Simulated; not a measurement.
AgI:
```cif
data_AgI
_chemical_formula_sum 'Ag1 I1'
_space_group_name_H-M_alt 'P 1'
_space_group_IT_number 1
_cell_length_a 4.64967
_cell_length_b 4.64967
_cell_length_c 4.64967
_cell_angle_alpha 60.000
_cell_angle_beta 60.000
_cell_angle_gamma 60.000
loop_
_space_group_symop_operation_xyz
  'x, y, z'
loop_
_atom_site_label
_atom_site_type_symbol
_atom_site_fract_x
_atom_site_fract_y
_atom_site_fract_z
_atom_site_occupancy
Ag1 Ag 0.00000 0.00000 0.00000 1
I1 I 0.25000 0.25000 0.25000 1
```

Relaxed with r²SCAN. Independent-particle spectrum: no excitons, no local fields, no scissors shift; 0.1 eV broadening; ε₁ of the summed bands alone.

Q: Tabulate the dielectric function from the unnamed program at the r²SCAN level (PAW).

A: 

| E (eV) | ε₁ xx | ε₂ xx |
|---|---|---|
| 0.0 | 4.74 | 0.00 |
| 0.3 | 4.75 | 0.00 |
| 0.6 | 4.79 | 0.00 |
| 0.9 | 4.86 | 0.00 |
| 1.2 | 4.98 | 0.00 |
| 1.5 | 5.17 | 0.00 |
| 1.8 | 5.63 | 0.12 |
| 2.1 | 5.66 | 0.67 |
| 2.4 | 5.60 | 0.86 |
| 2.7 | 5.64 | 1.00 |
| 3.0 | 5.78 | 1.15 |
| 3.3 | 6.02 | 1.37 |
| 3.6 | 6.39 | 1.79 |
| 3.9 | 6.64 | 3.13 |
| 4.2 | 5.21 | 3.34 |
| 4.5 | 5.00 | 2.94 |
| 4.8 | 5.22 | 2.73 |
| 5.1 | 5.79 | 2.77 |
| 5.4 | 6.95 | 3.30 |
| 5.7 | 7.73 | 8.36 |
| 6.0 | 2.75 | 6.46 |
| 6.3 | 2.92 | 4.88 |
| 6.6 | 4.53 | 4.94 |
| 6.9 | 2.70 | 8.07 |
| 7.2 | 2.31 | 8.16 |
| 7.5 | -0.91 | 7.15 |
| 7.8 | -0.45 | 5.48 |
| 8.1 | -1.74 | 6.11 |
| 8.4 | -2.49 | 4.23 |
| 8.7 | -2.11 | 2.87 |
| 9.0 | -1.40 | 2.12 |
| 9.3 | -0.49 | 2.00 |
| 9.6 | -0.23 | 2.57 |
| 9.9 | -1.08 | 2.41 |
| 10.2 | -0.70 | 1.76 |
| 10.5 | -0.45 | 1.90 |
| 10.8 | -0.53 | 2.07 |
| 11.1 | -0.88 | 1.72 |
| 11.4 | -0.71 | 1.23 |
| 11.7 | -0.38 | 1.06 |
| 12.0 | -0.32 | 1.10 |

Q: From ε at 2.4 eV (xx: 5.60 + 0.86i), find n, k, the normal reflectivity and the absorption coefficient.

A: n = 2.37, k = 0.181, R = 17 %, α = 2kE/ħc = 44000 cm⁻¹.

With all bands, ε∞ without local fields is 4.91. DFPT, with local fields, gives 4.64.

Space group F-43m (zinc blende). Symmetry was held in the r²SCAN relaxation. The run is not spin-polarised. Scalar-relativistic: spin–orbit coupling is off unless named, which matters more the heavier the elements.

Potentials: the earlier of the program's two PAW sets.
